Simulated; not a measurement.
Here is the system:

CeSiPt$_{3}$:
Space group P4mm (No. 99); a = b = 4.070 Å, c = 5.547 Å, α = β = γ = 90.00°

```csv
atom,site,symmetry,x,y,z
Ce,1b,4mm,0.5000,0.5000,0.7298
Si,1a,4mm,0.0000,0.0000,0.0066
Pt,2c,2mm.,0.0000,0.5000,0.2374
Pt,1a,4mm,0.0000,0.0000,0.5893
```

This is the PBE-relaxed structure.

Problem. All from plane-wave PAW PBE, unless another level is named. Estimate the electronic character.

Solution. metallic (no gap).

Problem. Give the formation energy from the elements (no fitted shifts).

Solution. -1.06 eV/atom.

Problem. What about the density of states at the Fermi level?

Solution. 0.83 states/eV per atom (mean over ±0.08 eV).

The first step of the workflow began from a Materials Project structure, measured or hypothetical; the Crystallography Open Database copy checked does not list it. Its standing as an ambient phase is unchecked. The cell was relaxed with PBE under the symmetry of its start; whether a distortion lowers the energy is not shown. The workflow began spin-polarised and lost its moments. The 4f shell is in the valence. No Hubbard U is applied. The references are the lowest solids computed at this level, not always the standard phases. Spin–orbit coupling is left out wherever it is not named.

Potentials: the later of the program's two PAW sets.
